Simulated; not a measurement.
**Na2PdF4: a ladder of calculations**

Cell of run 1: a Materials Project structure (computed, not necessarily an observed phase).

Space group P2_1/c (No. 14); a = 3.3699, b = 5.5658, c = 9.9036 Å, β = 93.89°.

```csv
site,Wyckoff,site symmetry,x,y,z
Na,4e,1,0.2815,0.9551,0.3487
Pd,2a,-1,0.0000,0.5000,0.5000
F7,4e,1,0.2163,0.3208,0.6621
F11,4e,1,0.7858,0.1922,0.4260
```

One atom of each set is listed.

All runs are DFT with the program (plane waves and PAW, scalar-relativistic unless spin–orbit coupling is named, Γ-centred meshes, Fermi–Dirac smearing where given) in this cell.

Run 1: PBE, atoms as given; 420 eV, 6×4×2 k-points, smearing 0.02 eV.
Run 2: r2SCAN, atoms as given; 500 eV, 6×4×2 k-points, smearing 0.02 eV.
Run 3: PBE, atoms as given; 350 eV, 6×4×2 k-points, smearing 0.02 eV; this cutoff lies below the one recommended for these PAW files.

```tsv
run	Pd V_zz (η)	F7 V_zz (η)	F11 V_zz (η)
1	-30.2 (0.02)	14.08 (0.02)	14.63 (0.08)
2	?	?	?
3	-29.8 (0.02)	13.85 (0.02)	14.39 (0.08)
```

V_zz in 10²¹ V/m²; 3 of the 4 sets of like atoms are followed.

Q: Estimate the row of run 2.

A: Pd: -29.6 (0.03); F7: 13.61 (0.01); F11: 14.08 (0.09). Taken one at a time, the functional (r2SCAN with its higher cutoff) moves the tensors on these sites by up to 0.60 (largest principal value of the change, on Pd), the cutoff by 0.33 (Pd).

Without spin–orbit coupling (the program notes it for Pd) the gradients can shift by some per cent, and by up to a factor of two, as the program warns. With these PAW files V_zz is typically within 2 to 3 % of all-electron values, but misses above 10 % occur on Pd.

Time and hardware: 3 timed runs behind this (inputs of 14 atoms) took 12 to 30 s of wall time each, on one thread of Intel Xeon 6975P-C (Granite Rapids). Launch command: `dft run input.yaml --threads 1 --pin off --max-ram 2560MiB --backend cpu --events-out ev --progress --plain --runs-dir out`. The hosts were shared, and the program was a development build.
